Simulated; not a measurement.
# CmSe2 (CdCl2-type structure): a workflow

Level of theory: DFT, PBE+U (U_eff = 4 eV on Cm 5f), scalar-relativistic, collinear spin; plane waves to 420 eV with PAW datasets, 8×8×8 k-mesh, Gaussian smearing of 0.05 eV; PAW files: the program's generated set soft_2.

The start was a prototype's sites filled with these elements. The Crystallography Open Database lists the compound in space group P4/nmm, so this is a trial structure.

The start:

```
CELL_PARAMETERS angstrom
2.21736 1.28019 6.70391
-2.21736 1.28019 6.70391
0.00000 -2.56039 6.70391
ATOMIC_POSITIONS crystal
Cm 0.00000 0.00000 0.00000
Se 0.25200 0.25200 0.25200
Se 0.74800 0.74800 0.74800
```

Moments typed, the run going on from the state of an earlier one (μB, in the order of the atoms): 6.0, 0.0, 0.0.

The steps in volume:

| run | level | k-mesh | kind | V (Å³/atom) | P (GPa) | E − E(final) (meV/atom) | gap on the mesh (eV) | largest moment (μB) |
| --- | --- | --- | --- | --- | --- | --- | --- | --- |
| 1 | PBE+U | 6×6×6 | fixed cell | 38.06 | -4.6 | – | metal | 6.85 |
| 2 | PBE+U | 6×6×6 | shape and atoms relaxed, volume fixed | 38.06 | -0.3 | – | metal | 6.75 |
| 3 | PBE+U | 6×6×6 | shape and atoms relaxed, volume fixed | 37.91 | -0.3 | – | metal | 6.75 |
| 4 | PBE+U | 6×6×6 | shape and atoms relaxed, volume fixed | 36.80 | -0.3 | – | metal | 6.75 |
| 5 | PBE+U | 6×6×6 | shape and atoms relaxed, volume fixed | 34.96 | -0.3 | – | metal | 6.75 |
| 6 | PBE+U | 6×6×6 | shape and atoms relaxed, volume fixed | 33.21 | 0.0 | – | metal | 6.75 |
| 7 | PBE+U | 8×8×8 | shape and atoms relaxed, volume fixed | 33.21 | -0.6 | 5.9 | metal | 6.76 |
| 8 | PBE+U | 8×8×8 | shape and atoms relaxed, volume fixed | 33.08 | -0.6 | 5.4 | metal | 6.76 |
| 9 | PBE+U | 8×8×8 | shape and atoms relaxed, volume fixed | 31.42 | -0.1 | 1.6 | metal | 6.76 |
| 10 | PBE+U | 8×8×8 | shape and atoms relaxed, volume fixed | 31.26 | -0.6 | 0.0 | metal | 6.78 |

At this volume the pressure is -0.57 GPa; it isn't quite the equilibrium of this level of theory.

The final structure (symmetry read at 0.01 Å). The structure is trigonal, space group R-3m (No. 166). Conventional cell: a = 4.408 Å, b = 4.408 Å, c = 16.718 Å, α = 90.00°, β = 90.00°, γ = 120.00°. Cm (site symmetry -3m) is surrounded by 6 Se at 2.92 Å. Se (site symmetry 3m) has 3 Cm at 2.92 Å as nearest neighbours. (Neighbours are counted to 15 % beyond the shortest distance.)

Of 6 converged starts of the open shells, 6 reached the lowest state found. Among 6 magnetic starts the lowest energy, to 0.5 meV/atom, came from: ferromagnetic; small parallel starting moments. The next state (antiferromagnetic, doubled cell, propagation vector (1/2, 1/2, 1/2)) lies 1.6 meV/atom higher. At the final geometry the gap, band path included, is zero (metallic) and the site spin moments are Cm 6.78; Se -0.24 μB. The runs in the table took roughly 18 core-minutes.

**Why it comes out so.**

Formal charges Cm⁴⁺, Se²⁻ leave Cm⁴⁺ with an open 5f⁶ shell. The run still finds no gap: within 0.1 eV of the Fermi level the projected states are 88 % Se 4p.

Bader charges against formal ones: Cm +1.69 (+4), Se −0.85 (−2). The cations give up 42 % of the formal charge; Bader charges stay under formal ones because the anions' density reaches into the cations' basins, the more so the higher the formal charge and the softer the anion.

No spin–orbit coupling, a notable omission for heavy elements. The run wasn't fully tested for a lower electronic state. Site moments are of spin, integrated over atomic spheres. The structure is layered, and this functional has no dispersion term, so the layers' spacing is poorly fixed, often too long, and so is what hangs on it.
